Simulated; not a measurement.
CaSi2:
```cif
data_Ca3Si6
_chemical_formula_sum 'Ca3 Si6'
_space_group_name_H-M_alt 'R-3m :H'
_space_group_IT_number 166
_space_group_name_Hall '-R 3 2"'
_cell_length_a 3.84315
_cell_length_b 3.84315
_cell_length_c 15.84746
_cell_angle_alpha 90.000
_cell_angle_beta 90.000
_cell_angle_gamma 120.000
loop_
_atom_site_label
_atom_site_type_symbol
_atom_site_symmetry_multiplicity
_atom_site_Wyckoff_symbol
_atom_site_fract_x
_atom_site_fract_y
_atom_site_fract_z
_atom_site_occupancy
Ca1 Ca 3 a 0.00000 0.00000 0.00000 1
Si1 Si 6 c 0.00000 0.00000 0.19741 1
```
(The calculation used a cell of 3 atoms; values per cell refer to that cell.)

Relaxed at zero pressure with PBE (plane waves, PAW).

**Question.** The volume is lowered by 3 % and shape and atoms relax at that volume. What pressure results, and how do the axes share the change?

**Answer.** 2.0 GPa; a -1.0 %, b -1.0 %, c -1.1 %; the energy rises by 4 meV/atom.

**Question.** Give the new structure.

**Answer.** 
Space group R-3m, hexagonal axes (No. 166); a = 3.806 Å, b = 3.806 Å, c = 15.672 Å, α = 90.00°, β = 90.00°, γ = 120.00°

| atom | site | symmetry | x | y | z |
|---|---|---|---|---|---|
| Ca | 3a | -3m | 0.0000 | 0.0000 | 0.0000 |
| Si | 6c | 3m | 0.0000 | 0.0000 | 0.1978 |

The phase is kept; no other phase was compared at this pressure.

The workflow started from a Materials Project entry (that database holds measured and hypothetical structures alike); the Crystallography Open Database copy checked does not list it. COD files the formula under space group No. 164, so this cell is another polymorph or a model. Its standing as an ambient phase is unchecked. Symmetry was held in the PBE relaxation; of distortions, only those at the zone centre were tested.

Potentials: the later of the program's two PAW sets.
